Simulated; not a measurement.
ScCuO2:
```xyz
4
Lattice="1.6219 0.9364 5.7152 -1.6219 0.9364 5.7152 0.0000 -1.8728 5.7152" Properties=species:S:1:pos:R:3 pbc="T T T"
Sc     0.0000     0.0000     8.5727
Cu     0.0000     0.0000     0.0000
O      0.0000     0.0000    15.3064
O      0.0000     0.0000     1.8391
```

Relaxed with PBE. Special points in fractions of this cell's reciprocal vectors: Γ (0.000, 0.000, 0.000); T (0.500, 0.500, 0.500); H2 (0.815, 0.185, 0.500); H0 (0.500, -0.185, 0.185); L (0.500, 0.000, 0.000); S0 (0.342, -0.342, 0.000); S2 (0.658, 0.000, 0.342); F (0.500, 0.000, 0.500).

List the band energies nearest the valence-band maximum at these points for plane-wave PAW PBE.

In eV from the valence-band maximum; about four levels below and three above (degenerate sets whole), none deeper than 8.9 eV; points with the same levels are listed once.

```json
[
 {"k": "Γ", "below": "-1.25 -1.25 -0.88 -0.88", "above": "2.48 3.36 3.36"},
 {"k": "T", "below": "-1.24 -1.24 -0.25 -0.25", "above": "3.33 3.33 3.80"},
 {"k": "H2", "below": "-1.13 -0.78 -0.57 -0.05", "above": "3.14 3.92 4.11"},
 {"k": "L", "below": "-0.83 -0.58 -0.50 0.00", "above": "2.24 3.66 4.42"},
 {"k": "S0", "below": "-1.15 -0.79 -0.56 -0.05", "above": "3.11 3.96 4.08"},
 {"k": "F", "below": "-0.94 -0.83 -0.73 -0.12", "above": "3.09 3.50 4.00"}
]
```

Space group R-3m. The first step of the workflow began from a Materials Project structure, measured or hypothetical; the Crystallography Open Database files this formula in space group No. 166, but the cells were not matched. Whether it is the stable phase at ambient conditions was not checked. The PBE relaxation kept the symmetry of its start; whether a distortion lowers the energy is not shown. No spin polarisation was allowed. No Hubbard U is applied.

Potentials: the later of the program's two PAW sets.
